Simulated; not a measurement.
TaN (P-62m), relaxed and computed with several functionals (plane waves, PAW).

```csv
functional,a (Å),c (Å),V (Å³/atom),ΔH_f (eV/atom),B₀ by P(V) fit (GPa),"highest Γ mode, no LO–TO term (cm⁻¹)"
PBEsol,5.180,2.894,11.21,-1.34,328,703
LDA,5.150,2.874,11.00,-1.51,344,719
r²SCAN,[?],[?],[?],[?],[?],[?]
```

### Question
Complete the blanks.

### Answer

- r²SCAN, a (Å): 5.202
- r²SCAN, c (Å): 2.908
- r²SCAN, V (Å³/atom): 11.36
- r²SCAN, ΔH_f (eV/atom): -1.35
- r²SCAN, B₀ by P(V) fit (GPa): 325
- r²SCAN, highest Γ mode, no LO–TO term (cm⁻¹): 696

All cells were relaxed under the symmetry of their starts (and spin orders); stability against distortions was not tested throughout. Rows with no word on spin ran without spin polarisation. Scalar-relativistic: spin–orbit coupling is off unless named, which matters more the heavier the elements.

Potentials: the earlier of the program's two PAW sets. The files were generated under PBE; for other functionals the program regenerates the frozen cores, and for LDA and PBEsol the local potential too.

The program is a plane-wave DFT code.

Formation energies count from the lowest solids of the elements computed at the same level, not from gases.
